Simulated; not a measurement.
Problem. ReB2 in space group P6_3/mmc (No. 194; Re on 2c, B on 4f) is relaxed with the unnamed program at the r²SCAN level (PAW). What lattice parameters of the conventional cell result?

Solution. a = 2.902 Å, c = 7.462 Å.

Problem. Give the free coordinates with the occupied sites.

Solution. In one choice of origin and axes:

```
atom  site  symmetry       x       y       z
----  ----  --------  ------  ------  ------
Re      2c      -6m2  0.3333  0.6667  0.2500
B       4f       3m.  0.6667  0.3333  0.0480
```

Problem. Is it a metal or does it have a gap at this level?

Solution. No gap at this level.

The first step of the workflow began from a Materials Project structure, measured or hypothetical; the Crystallography Open Database files this formula in space group No. 194, but the cells were not matched. Whether it is the stable phase at ambient conditions was not checked. The r²SCAN relaxation kept the symmetry of its start; whether a distortion lowers the energy is not shown. The run is not spin-polarised. Scalar-relativistic: spin–orbit coupling is off unless named, which matters more the heavier the elements.

Potentials: the later of the program's two PAW sets.
